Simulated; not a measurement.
Values for one crystal, relaxed and computed with r²SCAN (plane waves, PAW); other levels are named.

- Volume per atom = 65.11 Å³
- Electronic character = metallic (no gap)
- Elastic constants (relaxed ions, GPa) = C11 = 12.4, C22 = 18.3, C33 = 18.4, C12 = 6.4, C13 = 6.2, C23 = 0.4, C44 = 3.1, C55 = 8.9, C66 = 9.1
- Young's modulus = 14.3 GPa
- Hill bulk and shear moduli = 8.3 and 5.9 GPa
- Poisson's ratio = 0.22
- Mechanical stability = stable (all eigenvalues of C positive)

### Question
Which compound is it?
A. Be, diamond
B. Os, diamond
C. Ba, nearly bcc (W type)
D. Cr, simple cubic

### Answer
C, Ba, nearly bcc (W type)

Space group Fmmm (nearly bcc (W type)). The cell lies within 0.08 Å of space group Im-3m (bcc (W type)), so the lower symmetry may be a remainder of the relaxation. The elastic constants refer to the Fmmm axes, of which the second and third run along face diagonals of the bcc cube, so C11 and C22 would differ even in perfect bcc. The r²SCAN relaxation kept the symmetry of its start. As this level gives no gap, shear constants depend on the k-mesh and smearing (Fermi–Dirac, 0.1 eV here). Spin–orbit coupling is left out wherever it is not named.

Potentials: the later of the program's two PAW sets.
